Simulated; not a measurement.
Crystals of one structure type (rock salt) and one family of elements, relaxed and computed with PBE in a plane-wave PAW code; HSE06 gaps on those cells.

```
crystal  gap (eV)  HSE06 gap (eV)
-------  --------  --------------
RbI          3.78            4.76
NaBr         4.07            5.27
LiI          4.24               ?
CsCl         4.84            6.08
RbF          5.51            7.41
```

Question: Fit a straight line to E_g(HSE06) against E_g and predict the withheld value.

Answer: Least squares on the 4 shown rows: E_g(HSE06) = 1.466 × E_g + (-0.790), with a scatter of 0.14. For LiI this gives 5.43. The run itself gave 5.27, below the line by slightly more than the scatter.

Not the usual ambient phase: CsCl, rock salt. All cells were relaxed under the symmetry of their starts (and spin orders); stability against distortions was not tested throughout. Scalar-relativistic: spin–orbit coupling is off unless named, which matters more the heavier the elements.

Potentials: the later of the program's two PAW sets.
